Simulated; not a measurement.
SnO$_{2}$:
```cif
data_O4Sn2
_chemical_formula_sum 'Sn2 O4'
_space_group_name_H-M_alt 'P42/mnm'
_space_group_IT_number 136
_space_group_name_Hall '-P 4n 2n'
_cell_length_a 4.76854
_cell_length_b 4.76854
_cell_length_c 3.21139
_cell_angle_alpha 90.000
_cell_angle_beta 90.000
_cell_angle_gamma 90.000
loop_
_atom_site_label
_atom_site_type_symbol
_atom_site_symmetry_multiplicity
_atom_site_Wyckoff_symbol
_atom_site_fract_x
_atom_site_fract_y
_atom_site_fract_z
_atom_site_occupancy
Sn1 Sn 2 a 0.00000 0.00000 0.00000 1
O1 O 4 g 0.19370 0.19370 0.50000 1
```

Relaxed at zero pressure with plane-wave PAW PBEsol.

Problem. The volume is raised by 6 % and shape and atoms relax at that volume. What pressure results, and how do the axes share the change?

Solution. -9.2 GPa; a 2.5 %, b 2.5 %, c 0.9 %; the energy rises by 22 meV/atom.

Problem. The gap sampled on the k-mesh is 0.92 eV before. And after?

Solution. 0.40 eV.

Problem. Give the new structure.

Solution. 
Space group P4₂/mnm (No. 136); a = b = 4.8887 Å, c = 3.2387 Å, α = β = γ = 90.00°

```json
[
 {"atom": "Sn", "site": "2a", "symmetry": "m.mm", "x": "0.0000", "y": "0.0000", "z": "0.0000"},
 {"atom": "O", "site": "4g", "symmetry": "m.2m", "x": "0.1922", "y": "0.1922", "z": "0.5000"}
]
```

The phase is kept; no other phase was compared at this pressure.

Space group P4_2/mnm (rutile). Symmetry was held in the PBEsol relaxation. Spin–orbit coupling is left out wherever it is not named.

Potentials: the earlier of the program's two PAW sets. The files were generated under PBE; for other functionals the program regenerates the frozen cores, and for LDA and PBEsol the local potential too.
